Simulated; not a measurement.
## How far is this Al2Pt from the hull?

Level of theory: DFT PBE, scalar-relativistic, plane waves, PAW. All cells share a 420 eV cutoff and Γ-centred k meshes spaced at most about 0.3 Å⁻¹ (about 0.25 or finer for metals, 2π included). No spin polarisation.

Formation energies are uncorrected and refer to the elements' standard structures at the same level.

Temperature and zero-point effects are left out. Spin–orbit coupling, which can matter for Pt, is left out.

The competitors are the elements and 8 reference phases of this chemical system (from databases or known types: Al21Pt8, Al2Pt, Al3Pt, Al3Pt2, Al3Pt5, AlPt, AlPt2, AlPt3), relaxed at the same level; other known phases may be missing.

The candidate was reached from: a relaxed cell, shaken at random and relaxed again.

Space group Amm2 (No. 38). a = 4.159 Å, b = 8.117 Å, c = 5.741 Å, α = 90.00°, β = 90.00°, γ = 90.00°
```json
{"atom": "Al", "site": "2a", "symmetry": "mm2", "x": "0.0000", "y": "0.0000", "z": "0.5976"}
{"atom": "Al", "site": "4d", "symmetry": "m..", "x": "0.0000", "y": "0.1649", "z": "0.1986"}
{"atom": "Al", "site": "2b", "symmetry": "mm2", "x": "0.5000", "y": "0.0000", "z": "0.9234"}
{"atom": "Pt", "site": "4e", "symmetry": "m..", "x": "0.5000", "y": "0.8091", "z": "0.5411"}
```

Q: Where does it stand against these competitors?

A: Not the lowest form: another structure of the same formula lies lower. Its formation energy is -0.621 eV/atom. The lowest competing phase at this composition is this:

| phase | space group | source | share of atoms | ΔE_f (eV/atom) |
| --- | --- | --- | --- | --- |
| Al2Pt | Fm-3m (No. 225) | COD | 1.0000 | -0.884 |

The candidate lies 0.26 eV/atom above this phase. The candidate matches no cell in the subsets of the Crystallography Open Database and the Materials Project at hand. The margin is far too high for a likely synthesis.
